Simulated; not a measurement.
Given:

CaZrN$_{2}$:
```
CaZrN2
1.0
    1.64299     0.94858     5.55581
   -1.64299     0.94858     5.55581
    0.00000    -1.89716     5.55581
Ca Zr N
1 1 2
Direct
  0.00000   0.00000   0.00000
  0.50000   0.50000   0.50000
  0.23853   0.23853   0.23853
  0.76147   0.76147   0.76147
```

This is the PBEsol-relaxed structure.

**Question.** All from PBEsol (plane waves, PAW), unless another level is named. Give the electronic dielectric constant ε∞ (DFPT).

**Answer.** 11.5 (xx = yy), 9.27 (zz).

**Question.** Next, the Born charges (a third of the trace)?

**Answer.** Ca +2.80, Zr +5.64, N -4.22 e.

**Question.** Give the static dielectric constant ε0 (ions relaxed, cell fixed).

**Answer.** 98.3 (xx = yy), 35.2 (zz).

Space group R-3m. The first step of the workflow began from a Materials Project structure, measured or hypothetical; the Crystallography Open Database copy checked does not list it. Whether it is the stable phase at ambient conditions was not checked. Symmetry was held in the PBEsol relaxation; of distortions, only those at the zone centre were tested. The run is not spin-polarised. Scalar-relativistic: spin–orbit coupling is off unless named, which matters more the heavier the elements.

Potentials: the later of the program's two PAW sets.
